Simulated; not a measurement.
A starting guess for GeW:

```
CELL_PARAMETERS angstrom
      3.19502     0.00000     0.00000
      0.00000     3.19502     0.00000
      0.00000     0.00000     3.19502
ATOMIC_POSITIONS crystal
  W  0.00000 0.00000 0.00000
  Ge 0.50000 0.50000 0.50000
```

**Question.** What pressure does r²SCAN in a plane-wave PAW code find here?

**Answer.** -14.7 GPa.

**Question.** Cell and atoms are relaxed under the start's symmetry. What changes?

**Answer.** The volume shrinks by 7.5 % and the energy changes by -61 meV/atom; space group Pm-3m. Structure at the end of this first relaxation, on a coarse k-mesh:
```
CELL_PARAMETERS angstrom
      3.11284     0.00000     0.00000
      0.00000     3.11284     0.00000
      0.00000     0.00000     3.11284
ATOMIC_POSITIONS crystal
  W  0.00000 0.00000 0.00000
  Ge 0.50000 0.50000 0.50000
```

A made-up cell: these elements were put on the sites of a structure type; neither database checked (COD, Materials Project) lists it. Whether it is the stable phase at ambient conditions was not checked. The r²SCAN relaxation kept the symmetry of its start; whether a distortion lowers the energy is not shown. The run is not spin-polarised. Scalar-relativistic: spin–orbit coupling is off unless named, which matters more the heavier the elements.

Potentials: the later of the program's two PAW sets.
